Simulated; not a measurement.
SiGe in space group P-6m2 (No. 187; Ge on 1a, Si on 1f) at seven volumes, PBEsol in a plane-wave PAW code, shape and atoms relaxed at each. One row is withheld.

| V (Å³/atom) | P (GPa) |
|---|---|
| 16.096 | 8.82 |
| 16.627 | 5.21 |
| 17.158 | 2.14 |
| 17.688 | -0.02 |
| 18.219 | -1.92 |
| 18.750 | ? |
| 19.280 | -5.31 |

Question: Fit the shown pressures and predict the withheld one.

Answer: P = (3/2)B₀(x^(7/2) − x^(5/2))[1 + (3/4)(B′ − 4)(x − 1)] with x = (V₀/V)^(2/3). Least squares on the six rows gives V₀ = 17.667 Å³/atom, B₀ = 74.3 GPa, B′ = 5.02. At V = 18.750, x = 0.9611 and P = -3.81 GPa. The run itself gave -3.79 GPa. The cell changes shape within this range: from 17.158 to 18.219 Å³/atom, c shrinks from 3.27 to 3.21 Å while a grows from 3.48 to 3.62 Å. One smooth curve only averages over this, so B₀ and B′ are rough.

A made-up cell: these elements were put on the sites of a structure type; neither database checked (COD, Materials Project) lists it. Whether it is the stable phase at ambient conditions was not checked. The cell was relaxed with PBEsol under the symmetry of its start; of distortions, only those at the zone centre were tested.

Potentials: the later of the program's two PAW sets.
